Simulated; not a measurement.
Values for one crystal, relaxed and computed with PBEsol in a plane-wave PAW code; other levels are named.

| Quantity | Result |
|---|---|
| Volume per atom | 13.01 Å³ |
| Band gap | 2.94 eV (indirect) |
| Debye temperature from the elastic constants | 313 K |
| Hole effective mass | 2.1, 2.1, 6.8 mₑ (principal values) |
| Electronic dielectric constant ε∞ (DFPT) | 2.91 |
| Gap with spin–orbit coupling | 2.94 eV |
| Conduction-band minimum | at Γ |

### Question
Which compound is it?
A) ScF3, ReO3 type
B) LiF, zinc blende
C) KF, rock salt
D) CdF2, fluorite

### Answer
D, CdF2, fluorite

Space group Fm-3m (fluorite). The PBEsol relaxation kept the symmetry of its start. Scalar-relativistic: spin–orbit coupling is off unless named, which matters more the heavier the elements.

Potentials: the earlier of the program's two PAW sets. The files were generated under PBE; for other functionals the program regenerates the frozen cores, and for LDA and PBEsol the local potential too.
